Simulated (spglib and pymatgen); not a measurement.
Space group P-3m1 (No. 164); a = 3.884 Å, b = 3.884 Å, c = 4.918 Å, α = 90.00°, β = 90.00°, γ = 120.00°

| atom | site | symmetry | x | y | z |
|---|---|---|---|---|---|
| Ca | 1a | -3m. | 0.0000 | 0.0000 | 0.0000 |
| Si | 2d | 3m. | 0.3333 | 0.6667 | 0.4156 |

Question: Decompose the zone-centre vibrations into irreducible representations and say which are IR or Raman active.

Answer: Point group -3m, 3 atoms in the primitive cell, 9 modes. Γ = A1g + Eg + 2A2u + 2Eu. Acoustic: A2u + Eu. IR active: A2u + Eu. Raman active: A1g + Eg. Silent: none. (Labels as in phonopy's character tables, standard setting.)

The structure is the DFT-relaxed one (GGA, GGA+U or r2SCAN) of Materials Project entry mp-8372. Analysis: spglib and pymatgen, 0.01 Å.
